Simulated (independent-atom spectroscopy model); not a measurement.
## X-ray reflectivity of Au / TiSi₂ / La / SrTiO₃ / MgO

Simulated: specular X-ray reflectivity by Parratt recursion with Névot-Croce roughness and Henke factors; no beam divergence or background; θ is the grazing angle of incidence, not 2θ. Photon energy 8047.8 eV; layers from the top.

| layer | density (g/cm³) | thickness (nm) | roughness of its top (nm) |
| --- | --- | --- | --- |
| Au | 17.01 | 18 | 0.13 |
| TiSi₂ | 3.54 | 21.4 | 0.22 |
| La | 5.29 | 5.33 | 0.79 |
| SrTiO₃ | 4.69 | 3.52 | 0.23 |
| MgO | 3.58 | substrate | 0.38 |

(θ (°), log₁₀ R): (0.070, -0.01), (0.090, -0.02), (0.110, -0.02), (0.130, -0.02), (0.150, -0.03), (0.170, -0.03), (0.190, -0.03), (0.210, -0.04), (0.230, -0.04), (0.250, -0.05), (0.270, -0.05), (0.290, -0.06), (0.310, -0.07), (0.330, -0.07), (0.350, -0.08), (0.370, -0.09), (0.390, -0.10), (0.410, -0.11), (0.430, -0.13), (0.450, -0.15), (0.470, -0.18), (0.490, -0.22), (0.510, -0.29), (0.530, -0.41), (0.550, -0.62), (0.570, -0.92), (0.590, -1.00), (0.610, -0.90), (0.630, -0.89), (0.650, -1.00), (0.670, -1.21), (0.690, -1.49), (0.710, -1.76), (0.730, -1.86), (0.750, -1.65), (0.770, -1.45), (0.790, -1.39), (0.810, -1.45), (0.830, -1.59), (0.850, -1.78), (0.870, -2.02), (0.890, -2.36), (0.910, -2.57), (0.930, -2.28), (0.950, -2.02), (0.970, -1.91), (0.990, -1.88), (1.010, -1.90), (1.030, -1.97), (1.050, -2.12), (1.070, -2.41), (1.090, -2.79), (1.110, -2.98), (1.130, -2.84), (1.150, -2.63), (1.170, -2.42), (1.190, -2.26), (1.210, -2.21), (1.230, -2.25), (1.250, -2.38)

The reflectivity stays below one half from 0.53° on. Away from its ends the grid shows 4 minima deeper than 0.02 in log₁₀ R, and log₁₀ R is -2.4 at 1.25°.
